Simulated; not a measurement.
BeS (wurtzite, space group No. 186) at seven volumes, the unnamed program at the PBEsol level (PAW), shape and atoms relaxed at each. One row is withheld.

```json
[
 {"V (Å³/atom)": "12.900", "P (GPa)": "10.92", "gap on the k-mesh (eV)": "3.04"},
 {"V (Å³/atom)": "13.325", "P (GPa)": "6.74", "gap on the k-mesh (eV)": "3.18"},
 {"V (Å³/atom)": "13.750", "P (GPa)": "3.13", "gap on the k-mesh (eV)": "3.31"},
 {"V (Å³/atom)": "14.176", "P (GPa)": "0.00", "gap on the k-mesh (eV)": "3.44"},
 {"V (Å³/atom)": "14.601", "P (GPa)": "-2.71", "gap on the k-mesh (eV)": "3.54"},
 {"V (Å³/atom)": "15.026", "P (GPa)": "?", "gap on the k-mesh (eV)": "?"},
 {"V (Å³/atom)": "15.451", "P (GPa)": "-7.09", "gap on the k-mesh (eV)": "3.74"}
]
```

### Question
Fit the shown pressures and predict the withheld one.

### Answer
P = (3/2)B₀(x^(7/2) − x^(5/2))[1 + (3/4)(B′ − 4)(x − 1)] with x = (V₀/V)^(2/3). Least squares on the six rows gives V₀ = 14.176 Å³/atom, B₀ = 96.9 GPa, B′ = 3.78. At V = 15.026, x = 0.9619 and P = -5.05 GPa. The run itself gave -5.05 GPa.

### Question
Do the same for the gap.

### Answer
A parabola in y = ln(V/V₀) gives E_g = 3.43 + (3.9)y + (-3)y² eV; at y = 0.0582 that is 3.65 eV. The run gave 3.65 eV.

Space group P6_3mc (wurtzite). The start of the workflow was typed in or built on a structure type; neither database checked (COD, Materials Project) lists it. COD files the formula under space group No. 216, so this cell is another polymorph or a model. Whether it is the stable phase at ambient conditions was not checked. Symmetry was held in the PBEsol relaxation; phonons on a q-mesh show no instability.

Potentials: the later of the program's two PAW sets.
